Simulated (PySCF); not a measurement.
A molecule has these computed properties:

```
Item                                                                                                  Result
------------------------------------------------------------------------------------------------  ----------
highest occupied level (PBE/def2-TZVPD, PySCF; gas phase, geometry PBE0-D3(BJ)/def2-TZVP)          -16.10 eV
mean static polarisability (r2SCAN/def2-TZVPD, PySCF; gas phase, geometry r2SCAN-D4/def2-TZVP)    23.7 bohr³
highest occupied level (r2SCAN/def2-TZVPD, PySCF; gas phase, geometry PBE0-D3(BJ)/def2-TZVP)       -16.49 eV
orbital gap (PBE/def2-TZVPD, PySCF; gas phase, geometry PBE0-D3(BJ)/def2-TZVP)                       4.55 eV
mean static polarisability (r2SCAN/def2-TZVPD, PySCF; gas phase, geometry PBE0-D3(BJ)/def2-TZVP)  23.6 bohr³
highest occupied level (r2SCAN/def2-TZVPD, PySCF; gas phase, geometry r2SCAN-D4/def2-TZVP)         -16.48 eV
orbital gap (r2SCAN/def2-TZVPD, PySCF; gas phase, geometry r2SCAN-D4/def2-TZVP)                      5.18 eV
orbital gap (r2SCAN/def2-TZVPD, PySCF; gas phase, geometry PBE0-D3(BJ)/def2-TZVP)                    5.22 eV
mean static polarisability (PBE/def2-TZVPD, PySCF; gas phase, geometry PBE0-D3(BJ)/def2-TZVP)     24.6 bohr³
```

Task: Identify it.
(A) H3InS (SMILES [SH][InH2])
(B) C2H6In+ (SMILES [CH3][In+][CH3])
(C) BaF+ (SMILES [F][Ba+])
(D) F2In+ (SMILES [F][In+][F])

Result: D, F2In+ (SMILES [F][In+][F]). The others differ: C2H6In+ (SMILES [CH3][In+][CH3]) has mean static polarisability 57.1 bohr³ (PBE/def2-TZVPD, PySCF; gas phase, geometry B3LYP-D3(BJ)/def2-SVP) and highest occupied level -12.27 eV (PBE/def2-TZVPD, PySCF; gas phase, geometry B3LYP-D3(BJ)/def2-SVP); H3InS (SMILES [SH][InH2]) has highest occupied level -6.27 eV (PBE/def2-TZVPD, PySCF; gas phase, geometry B3LYP-D3(BJ)/def2-TZVP) and orbital gap 3.82 eV (PBE/def2-TZVPD, PySCF; gas phase, geometry B3LYP-D3(BJ)/def2-TZVP); BaF+ (SMILES [F][Ba+]) has orbital gap 5.92 eV (PBE/def2-TZVPD, PySCF; gas phase, geometry PBE0-D3(BJ)/def2-TZVPD) and highest occupied level -12.57 eV (PBE/def2-TZVPD, PySCF; gas phase, geometry PBE0-D3(BJ)/def2-TZVPD).
